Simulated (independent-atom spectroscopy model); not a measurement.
X-ray reflectivity of Cu / InP

Model calculation of the specular X-ray reflectivity by Parratt recursion with Névot-Croce roughness and Henke factors; no beam divergence or background; θ is the grazing angle of incidence, not 2θ. Photon energy 10000 eV; layers from the top.

```tsv
layer	density (g/cm³)	thickness (nm)	roughness of its top (nm)
Cu	8.25	20.7	0.17
InP	4.81	substrate	0.96
```

```
θ (°)  log₁₀ R
 0.09    -0.03
 0.13    -0.05
 0.17    -0.07
 0.21    -0.09
 0.25    -0.13
 0.29    -0.23
 0.33    -0.58
 0.37    -1.12
 0.41    -1.18
 0.45    -1.69
 0.49    -1.83
 0.53    -1.78
 0.57    -2.09
 0.61    -2.43
 0.65    -2.30
 0.69    -2.36
 0.73    -2.66
 0.77    -2.83
 0.81    -2.73
 0.85    -2.80
 0.89    -3.04
 0.93    -3.16
 0.97    -3.10
 1.01    -3.16
 1.05    -3.33
 1.09    -3.43
 1.13    -3.42
 1.17    -3.46
 1.21    -3.58
 1.25    -3.67
 1.29    -3.69
 1.33    -3.72
 1.37    -3.81
 1.41    -3.89
 1.45    -3.92
 1.49    -3.96
 1.53    -4.02
 1.57    -4.09
 1.61    -4.13
 1.65    -4.17
```

The reflectivity stays below one half from 0.33° on. Away from its ends the grid shows 4 minima deeper than 0.02 in log₁₀ R, and log₁₀ R is -4.2 at 1.65°.
